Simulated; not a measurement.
TaO2:
```xyz
3
Lattice="1.5204 0.8778 4.6398 -1.5204 0.8778 4.6398 0.0000 -1.7557 4.6398" Properties=species:S:1:pos:R:3 pbc="T T T"
Ta     0.0000     0.0000     0.0000
O      0.0000     0.0000     3.5500
O      0.0000     0.0000    10.3694
```

Relaxed with r²SCAN+D4. Special points in fractions of this cell's reciprocal vectors: Γ (0.000, 0.000, 0.000); T (0.500, 0.500, 0.500); H2 (0.809, 0.191, 0.500); H0 (0.500, -0.191, 0.191); L (0.500, 0.000, 0.000); S0 (0.345, -0.345, 0.000); S2 (0.655, 0.000, 0.345); F (0.500, 0.000, 0.500).

Task: List the band energies nearest the Fermi level at these points for r²SCAN+D4 with spin–orbit coupling (plane waves, PAW).

Result: In eV from the Fermi level; about four levels below and three above (degenerate sets whole), none deeper than 8.9 eV; points with the same levels are listed once.

```csv
k,below,above
Γ,-4.61 -4.61 -4.34 -4.34,0.01 0.01 0.06 0.06
T,-4.84 -4.84 -4.72 -4.72,0.07 0.07 0.09 0.09
H2,-5.84 -5.84 -5.09 -5.09,0.60 0.60 1.24 1.24
L,-5.08 -5.08 -0.34 -0.34,2.23 2.23 2.71 2.71
S0,-5.99 -5.99 -5.15 -5.15,0.65 0.65 1.39 1.39
F,-4.94 -4.94 -0.95 -0.95,2.26 2.26 2.72 2.72
```

Space group R-3m. The cell is a constructed one: a structure type filled with these elements; neither database checked (COD, Materials Project) lists it. Whether it is the stable phase at ambient conditions was not checked. The cell was relaxed with r²SCAN+D4 under the symmetry of its start; whether a distortion lowers the energy is not shown. The run is not spin-polarised. With an odd number of electrons in the cell and no spin polarisation, the count alone makes it a metal.

Potentials: the earlier of the program's two PAW sets. The files were generated under PBE; for other functionals the program regenerates the frozen cores, and for LDA and PBEsol the local potential too.
